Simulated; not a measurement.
A: Pb2Au (space group I4/mcm), a = 7.324 Å, b = 7.324 Å, c = 5.675 Å, α = 90.00°, β = 90.00°, γ = 90.00°
B: RuB$_{2}$ (space group Pmmn), a = 2.849 Å, b = 4.626 Å, c = 4.024 Å, α = 90.00°, β = 90.00°, γ = 90.00°
C: Ta2O5 (space group Pmmm), a = 3.6700 Å, b = 3.8590 Å, c = 6.4332 Å, α = β = γ = 90.00°

Scan: energy against volume (even scaling of the relaxed cell, symmetry kept). All come from one method, each on a k mesh of its own. All were relaxed with their symmetry unable to fall. RuB2 is run without spin polarisation. Spin-orbit coupling is left out. Ta2O5 is run without spin polarisation. The relaxation of Pb2Au began in Ibam and ended in this group. This structure of Ta2O5 comes from the Materials Project and wasn't matched to a measured cell, so whether it has been observed is unchecked.

### Question
Rank these by bulk modulus at fixed cell shape (fitted) (lowest first), as PBEsol (plane waves to 420 eV, PAW, scalar-relativistic) gives it.

### Answer
A (68.5 GPa), C (242 GPa), B (305 GPa)

(A scan under strain: stresses follow from slopes of the energy per volume, elastic moduli from its curvatures.)
